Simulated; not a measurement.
**TbMg, first-principles data**

TbMg:
```cif
data_MgTb
_chemical_formula_sum 'Tb1 Mg1'
_space_group_name_H-M_alt 'P 1'
_space_group_IT_number 1
_cell_length_a 3.80832
_cell_length_b 3.80832
_cell_length_c 3.80832
_cell_angle_alpha 90.000
_cell_angle_beta 90.000
_cell_angle_gamma 90.000
loop_
_space_group_symop_operation_xyz
  'x, y, z'
loop_
_atom_site_label
_atom_site_type_symbol
_atom_site_fract_x
_atom_site_fract_y
_atom_site_fract_z
_atom_site_occupancy
Tb1 Tb 0.50000 0.50000 0.50000 1
Mg1 Mg 0.00000 0.00000 0.00000 1
```
Starting moments (μB, in the order of the atoms Tb Mg): 6.7 0.0.

Space group Pm-3m (No. 221), CsCl type; conventional cell a = 3.8083 Å, b = 3.8083 Å, c = 3.8083 Å, α = 90.00°, β = 90.00°, γ = 90.00°.

Method: r²SCAN (plane waves, PAW). Structure relaxed to zero pressure with the same functional. Other levels are named where they apply.

### Cell and energy

- Volume per atom = 27.62 Å³
- Density = 5.51 g/cm³

### Electronic structure

- Electronic character = metallic (no gap)
- Density of states at the Fermi level = 0.77 states/eV per atom (mean over ±0.08 eV)

### Magnetism

- Magnetic order = ferromagnetic
- Net moment = 3.41 μB per atom

The workflow started from an entry of the Crystallography Open Database (COD). Whether it is the stable phase at ambient conditions was not checked. The cell was relaxed with r²SCAN under the symmetry of its start; its stability against distortions is not shown here. Spin order of the final state: ferromagnetic, the only order run, not a proven ground state. The cell computed holds one magnetic atom, so no antiferromagnetic order was within reach. The 4f shell is in the valence, and the state reached may lie above the lowest one. Other orbital occupations within this spin state were not tried. No Hubbard U is applied. Spin–orbit coupling is left out wherever it is not named.

Potentials: the later of the program's two PAW sets.
